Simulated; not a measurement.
WC in space group P-6m2 (No. 187; W on 1a, C on 1f) at seven volumes, plane-wave PAW PBEsol, shape and atoms relaxed at each. One row is withheld.

```
V (Å³/atom)  P (GPa)
-----------  -------
9.361          46.80
9.670          28.68
9.978          13.21
10.287          0.00
10.595        -11.27
10.904        -20.89
11.213             ?
```

### Question
Fit the shown pressures and predict the withheld one.

### Answer
P = (3/2)B₀(x^(7/2) − x^(5/2))[1 + (3/4)(B′ − 4)(x − 1)] with x = (V₀/V)^(2/3). Least squares on the six rows gives V₀ = 10.287 Å³/atom, B₀ = 406 GPa, B′ = 4.24. At V = 11.213, x = 0.9442 and P = -29.16 GPa. The run itself gave -29.11 GPa.

Symmetry was held in the PBEsol relaxation; of distortions, only those at the zone centre were tested. No spin polarisation was allowed. Scalar-relativistic: spin–orbit coupling is off unless named, which matters more the heavier the elements.

Potentials: the earlier of the program's two PAW sets. The files were generated under PBE; for other functionals the program regenerates the frozen cores, and for LDA and PBEsol the local potential too.
